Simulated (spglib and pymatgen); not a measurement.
```cif
data_Hf8O16
_chemical_formula_sum 'Hf8 O16'
_space_group_name_H-M_alt 'Pbca'
_space_group_IT_number 61
_space_group_name_Hall '-P 2ac 2ab'
_cell_length_a 5.03775
_cell_length_b 9.97217
_cell_length_c 5.20238
_cell_angle_alpha 90.000
_cell_angle_beta 90.000
_cell_angle_gamma 90.000
loop_
_space_group_symop_operation_xyz
  'x, y, z'
  '-x, -y, -z'
  '-x+1/2, -y, z+1/2'
  'x+1/2, y, -z+1/2'
  'x+1/2, -y+1/2, -z'
  '-x+1/2, y+1/2, z'
  '-x, y+1/2, -z+1/2'
  'x, -y+1/2, z+1/2'
loop_
_atom_site_label
_atom_site_type_symbol
_atom_site_symmetry_multiplicity
_atom_site_Wyckoff_symbol
_atom_site_fract_x
_atom_site_fract_y
_atom_site_fract_z
_atom_site_occupancy
Hf1 Hf 8 c 0.25441 0.11542 0.03510 1
O1 O 8 c 0.49756 0.47714 0.23867 1
O2 O 8 c 0.12580 0.21054 0.37351 1
```

### Question
How many optical modes are there at Γ, of which symmetry, and which show in IR and Raman spectra?

### Answer
Point group mmm, 24 atoms in the primitive cell, 72 modes. Γ = 9Ag + 9B1g + 9B2g + 9B3g + 9Au + 9B1u + 9B2u + 9B3u. Acoustic: B1u + B2u + B3u. IR active: 8B1u + 8B2u + 8B3u. Raman active: 9Ag + 9B1g + 9B2g + 9B3g. Silent: 9Au. (Labels as in phonopy's character tables, standard setting.)

Coordinates from mp-1858 of the Materials Project (computed, not measured). By spglib and pymatgen, symprec 0.01 Å.
